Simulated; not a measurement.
Relaxed-ion elastic tensor of TiPbO3 (cubic perovskite, Pm-3m) in GPa (Voigt order), plane-wave PAW PBEsol; density 8.36 g/cm³, 12.04 Å³ per atom.

```
319  127  127  0.0  0.0  0.0
127  319  127  0.0  0.0  0.0
127  127  319  0.0  0.0  0.0
0.0  0.0  0.0  101  0.0  0.0
0.0  0.0  0.0  0.0  101  0.0
0.0  0.0  0.0  0.0  0.0  101
```

Q: Is the crystal mechanically stable?

A: Yes: the smallest eigenvalue of C is 101 GPa.

Q: Work out the Voigt, Reuss and Hill averages.

A: K_V = 191, K_R = 191, K_H = 191; G_V = 99.1, G_R = 99.0, G_H = 99.1 GPa.

Q: Give Young's modulus, Poisson's ratio, Pugh's ratio and the universal anisotropy index.

A: E = 9KG/(3K + G) = 253 GPa; ν = 0.28; K/G = 1.93 (ductile by the Pugh limit of 1.75); A_U = 5G_V/G_R + K_V/K_R − 6 = 0.00.

Q: Estimate the sound speeds and the Debye temperature.

A: v_l = √((K + 4G/3)/ρ) = 6220 m/s, v_t = √(G/ρ) = 3440 m/s, mean 3840 m/s; Θ = (h/k)(3n/4πV)^(1/3) v_m = 498 K.

Q: Give the Zener ratio and Young's modulus along [100], [110] and [111].

A: A = 2C44/(C11 − C12) = 1.06; 1/E = S11 − 2(S11 − S12 − S44/2)Γ with Γ = 0, 1/4, 1/3 gives 246, 255, 258 GPa.

This is a known high-temperature phase of the composition, computed here at zero pressure and temperature. Symmetry was held in the PBEsol relaxation. At this level the phase is dynamically unstable (imaginary phonons). The run is not spin-polarised. Spin–orbit coupling is left out wherever it is not named.

Potentials: the earlier of the program's two PAW sets. The files were generated under PBE; for other functionals the program regenerates the frozen cores, and for LDA and PBEsol the local potential too.
